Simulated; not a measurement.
Data:

KF:
```xyz
2
Lattice="3.0832 0.0000 0.0000 0.0000 3.0832 0.0000 0.0000 0.0000 3.0832" Properties=species:S:1:pos:R:3 pbc="T T T"
K      0.0000     0.0000     0.0000
F      1.5416     1.5416     1.5416
```

This is the LDA-relaxed structure.

Task: All from LDA in a plane-wave PAW code, unless another level is named. Predict the Born charges (a third of the trace).

Result: K +1.19, F -1.19 e.

Task: Next, the static dielectric constant ε0 (ions relaxed, cell fixed)?

Result: 8.02.

Task: What about the electronic dielectric constant ε∞ (DFPT)?

Result: 2.31.

Space group Pm-3m (CsCl type). The first step of the workflow began from a Materials Project structure, measured or hypothetical; the Crystallography Open Database copy checked does not list it. It is not the phase usual at ambient conditions (space group No. 225). Symmetry was held in the LDA relaxation; phonons on a q-mesh show no instability.

Potentials: the later of the program's two PAW sets.
